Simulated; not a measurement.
SiGe:
```xyz
4
Lattice="3.5474 0.0000 0.0000 -1.7737 3.0722 0.0000 0.0000 0.0000 6.4377" Properties=species:S:1:pos:R:3 pbc="T T T"
Ge     0.0000     0.0000     0.0000
Ge     0.0000     0.0000     3.2189
Si     0.0000     2.0481     1.6094
Si     1.7737     1.0241     4.8283
```

Relaxed with PBEsol. Special points in fractions of this cell's reciprocal vectors: Γ (0.000, 0.000, 0.000); M (0.500, 0.000, 0.000); K (0.333, 0.333, 0.000); A (0.000, 0.000, 0.500); L (0.500, 0.000, 0.500); H (0.333, 0.333, 0.500).

Question: List the band energies nearest the Fermi level at these points for PBEsol (plane waves, PAW).

Answer: In eV from the Fermi level; about four levels below and three above (degenerate sets whole), none deeper than 8.9 eV; points with the same levels are listed once.

```csv
k,below,above
Γ,-0.67,0.31 0.31 0.80
M,-5.69 -5.53 -4.87 -2.23,0.92 1.15 1.37
K,-3.63 -3.63 -3.03 -3.03,3.38 5.56 5.64 5.64
A,-5.46 -5.46,1.02 1.02 1.02 1.02
L,-1.49 -1.49 -1.34 -1.34,2.41 2.41 5.40 5.40
H,-5.19 -5.19 -1.38 -1.38,0.20 0.20 1.41 1.41
```

Space group P6_3/mmc (NiAs type). A made-up cell: these elements were put on the sites of a structure type; neither database checked (COD, Materials Project) lists it. Whether it is the stable phase at ambient conditions was not checked. The cell was relaxed with PBEsol under the symmetry of its start; of distortions, only those at the zone centre were tested. Scalar-relativistic: spin–orbit coupling is off unless named, which matters more the heavier the elements.

Potentials: the earlier of the program's two PAW sets. The files were generated under PBE; for other functionals the program regenerates the frozen cores, and for LDA and PBEsol the local potential too.
